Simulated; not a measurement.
A run. Input:

Input:
```yaml
crystal:
  lattice:
    - [0.0, 2.428840808, 2.428840808]
    - [2.428840808, 0.0, 2.428840808]
    - [2.428840808, 2.428840808, 0.0]
  atoms:
    - { symbol: Ni, position: [0.0, 0.0, 0.0] }
    - { symbol: Al, position: [0.5, 0.5, 0.5] }
kpoints:
  mp_grid: { grid: [15, 15, 15] }
basis: { xc_grid: 2 }
hamiltonian:
  xc: pbe
  pseudopotentials: { kind: paw }
scf:
  occupations: { method: gaussian, width: 0.1 }
relax:
  f_tol: 0.01
  max_steps: 60
  cell: { stress_tol: 0.015 }
output: { eigenvalues: true }
```

Output (shortened):

```
Pseudopotential: Ni, paw, valence charge 18
Pseudopotential: Al, paw, valence charge 3
Functional definition: PBE
Crystal: 2 atoms, lattice volume = 28.657 Å³
Basis set: ecut = 420 eV, 537 PW (Γ), exchange–correlation on 48×48×48 points (8 copies of the dense FFT grid, shifted against one another)
Bands: 15, of which v1, the nominal top of the filled ones, is band 11 counted from 1 (10 counted from 0)
Symmetry: 48 space group operations
Space group: Fm-3m (ITA 225), of the structure as read, at distance tolerance 3.1e-5 Å
k-points: 120 of 3375
SCF iter   1: F=—  HF=-6377.284800 eV  |F-HF|=—  |Δ(HF+E_count)|=         —  Δρ=8.65e-3  dr2=1.29e-2  ethr=1.77e-3  ⟨swp⟩=4.9  Hψ=8303  notcnv=0
preconditioner: auto → Kerker (q_TF=auto, 2.591 Å⁻¹)
SCF iter   2: F=—  HF=-6377.283549 eV  |F-HF|=—  |Δ(HF+E_count)|=   1.25e-3  Δρ=2.80e-3  dr2=1.38e-3  ethr=6.16e-5  ⟨swp⟩=1.2  Hψ=2779  notcnv=0
SCF iter   3: F=—  HF=-6377.283406 eV  |F-HF|=—  |Δ(HF+E_count)|=   1.43e-4  Δρ=6.14e-4  dr2=7.91e-5  ethr=6.57e-6  ⟨swp⟩=1.1  Hψ=1753  notcnv=0  defer=1
SCF iter   4: F=—  HF=-6377.283420 eV  |F-HF|=—  |Δ(HF+E_count)|=   1.39e-5  Δρ=9.12e-5  dr2=1.03e-6  ethr=3.77e-7  ⟨swp⟩=2.3  Hψ=2623  notcnv=0  defer=1
SCF iter   5: F=—  HF=-6377.283421 eV  |F-HF|=—  |Δ(HF+E_count)|=   1.32e-6  Δρ=2.09e-5  dr2=1.18e-7  ethr=4.92e-9  ⟨swp⟩=2.0  Hψ=2604  notcnv=0  defer=1
SCF iter   6: F=-6377.283421 eV  HF=-6377.283421 eV  |F-HF|=1.46e-8  |Δ(HF+E_count)|=   6.26e-9  Δρ=8.76e-6  dr2=2.42e-8  ethr=4.76e-10  ⟨swp⟩=5.3  Hψ=6016  notcnv=0
SCF 1 converged in 6 iterations: F = -6377.283421 eV  dr2 = 2.42e-8
relax step   1: F+E_penalty+E_count = -6377.28342118 eV  Δ(F+E_penalty+E_count) = +0.000e0 eV  max|allowed force component| = 0.0 eV/Å  Δτ_max = 0.0000 Å  P = -0.012 GPa  Ω = 28.657 Å³  (6 SCF iters, dr2 threshold 1.00e-7 eV, accepted)
Crystal: 2 atoms, lattice volume = 28.657 Å³
iter 1 solved again at ethr=2.11e-8 eV; its pass at ethr=3.10e-3 eV (dr2=4.44e-6 eV) is discarded
SCF iter   1: F=—  HF=-6377.283400 eV  |F-HF|=—  |Δ(HF+E_count)|=         —  Δρ=7.67e-6  dr2=1.92e-8  ethr=2.11e-8  ⟨swp⟩=3.0  Hψ=13817  notcnv=0
preconditioner: auto → Kerker (q_TF=auto, 2.591 Å⁻¹)
SCF iter   2: F=—  HF=-6377.283421 eV  |F-HF|=—  |Δ(HF+E_count)|=   2.09e-5  Δρ=6.22e-6  dr2=1.30e-8  ethr=9.15e-11  ⟨swp⟩=2.0  Hψ=2593  notcnv=0
SCF iter   3: F=—  HF=-6377.283421 eV  |F-HF|=—  |Δ(HF+E_count)|=   2.20e-9  Δρ=4.98e-6  dr2=4.27e-9  ethr=6.20e-11  ⟨swp⟩=2.2  Hψ=2448  notcnv=0
SCF iter   4: F=—  HF=-6377.283421 eV  |F-HF|=—  |Δ(HF+E_count)|=  2.36e-10  Δρ=7.67e-7  dr2=1.19e-10  ethr=2.04e-11  ⟨swp⟩=1.3  Hψ=1967  notcnv=0
SCF iter   5: F=—  HF=-6377.283421 eV  |F-HF|=—  |Δ(HF+E_count)|=  2.00e-11  Δρ=2.06e-7  dr2=1.61e-11  ethr=1.00e-12  ⟨swp⟩=1.2  Hψ=1947  notcnv=0
SCF iter   6: F=-6377.283421 eV  HF=-6377.283421 eV  |F-HF|=1.82e-12  |Δ(HF+E_count)|=  1.82e-12  Δρ=4.32e-8  dr2=8.08e-13  ethr=1.00e-12  ⟨swp⟩=3.9  Hψ=7213  notcnv=0
SCF 2 converged in 6 iterations: F = -6377.283421 eV  dr2 = 8.08e-13
relax step   2: F+E_penalty+E_count = -6377.28342119 eV  Δ(F+E_penalty+E_count) = -1.086e-8 eV  max|allowed force component| = 0.0 eV/Å  Δτ_max = 0.0000 Å  P = -0.012 GPa  Ω = 28.657 Å³  stress off target by 1.17e-2 GPa  SCF on the basis re-selected at this …
basis re-selected at this cell: Δ(F+E_penalty+E_count) = -1.086e-8 eV, ΔP = +0.000 GPa vs the last step
the relaxation is at rest under the 48 symmetry operations that the run kept from its start: a minimum is not shown …
SCF converged after 6 iterations
Free energy (F): -6377.283421 eV
Harris-Foulkes:  -6377.283421 eV  (|F-HF|=1.82e-12)
Internal energy: -6377.280427 eV  (E = F + TS)
E sigma→0 (E₀):  -6377.281924 eV
Entropy (-TS):   -0.002994 eV (-1.497 meV/atom)
Fermi energy:    10.997021 eV
--- Per-component energies (eV) ---
  E_band       = -389.782193
  E_kinetic    = 309.042453
  E_local      = -4674.152037  (includes V_loc(G=0)·N_el)
  E_nonlocal   = 651.466734
  E_hartree    = 2000.941140
  E_xc         = -124.116157
  E_vxc        = -137.689789  (∫ρ·V_xc dr)
  E_paw        = -2103.137813  (= ΣΔE_a)
  E_vpaw       = -540.332368  (= ΣTr[D̂ρ^β])
  E_aug_tail   = 0.000512  (compensation charges beyond the density's cutoff)
  E_ewald      = -2437.325259
  E_smearing   = -0.002994  (= −TS)
  E_closure    =  0.000000  (closes the sum)
  Σ components = -6377.283421   (vs F -6377.283421, Δ=0.00e0)
  [band-id]    e_kinetic+e_local+e_nonlocal+2·e_hartree+e_vxc+e_vpaw+e_augmentation_tail = -389.782215   (vs E_band -389.782193, Δ=-2.18e-5)
--- Forces (eV/Å), atoms counted from 1 ---
  atom   1  Ni     0.00000000     0.00000000     0.00000000
  atom   2  Al     0.00000000     0.00000000     0.00000000
  max |Σ_I F_I| component: 0.0 eV/Å
--- Stress (GPa, compression-positive) ---
       -0.011731       0.000000       0.000000
        0.000000      -0.011731       0.000000
        0.000000       0.000000      -0.011731
  P = ⅓ Tr σ = -0.0117 GPa (-0.117 kbar)
--- Band table (eV; the first three rows and the last of 120) ---
  k-point 0: bands = ["-91.9466", "-52.3698", "-52.3698", "-52.3698", "1.2467", "9.0059", "9.0059", "9.0059", "9.0681", "9.0681", "17.7086", "17.7086", "17.7086", "21.4487", "21.4487"]
  k-point 1: bands = ["-91.9466", "-52.3700", "-52.3699", "-52.3699", "1.3328", "8.9759", "9.0131", "9.0131", "9.0633", "9.0633", "17.0611", "17.6724", "17.6724", "21.0817", "21.6031"]
  k-point 2: bands = ["-91.9466", "-52.3706", "-52.3700", "-52.3700", "1.5900", "8.8842", "8.9676", "8.9676", "9.1181", "9.1181", "15.6412", "17.5888", "17.5888", "20.7319", "21.9393"]
  k-point 119: bands = ["-91.9463", "-52.3729", "-52.3727", "-52.3717", "6.6370", "7.8301", "7.8887", "8.6227", "9.8006", "10.2845", "10.7108", "10.9786", "12.0088", "20.9250", "22.2556"]
--- Relaxed structure (1 steps of the walk, 1 accepted, 1 SCFs on fresh bases) ---
  F+E_penalty+E_count = -6377.28342119 eV   max|allowed force component| = 0.0 eV/Å   (the final SCF, on the basis selected at the relaxed cell)
  cell:  # Å, volume = 28.6568 Å³
    - [0.0, 2.428840808, 2.428840808]
    - [2.428840808, 0.0, 2.428840808]
    - [2.428840808, 2.428840808, 0.0]
  atoms:
    - { symbol: Ni, position: [0.0, 0.0, 0.0] }
    - { symbol: Al, position: [0.5, 0.5, 0.5] }
```

Cost: about 7 core-seconds (a rough figure) on shared cores.

The start of the workflow was typed in or built on a structure type; neither database checked (COD, Materials Project) lists it. It is not the phase usual at ambient conditions (space group No. 221). The cell was relaxed with PBE under the symmetry of its start; its stability against distortions is not shown here. The run is not spin-polarised.

Potentials: the later of the program's two PAW sets.

The program is a plane-wave DFT code.
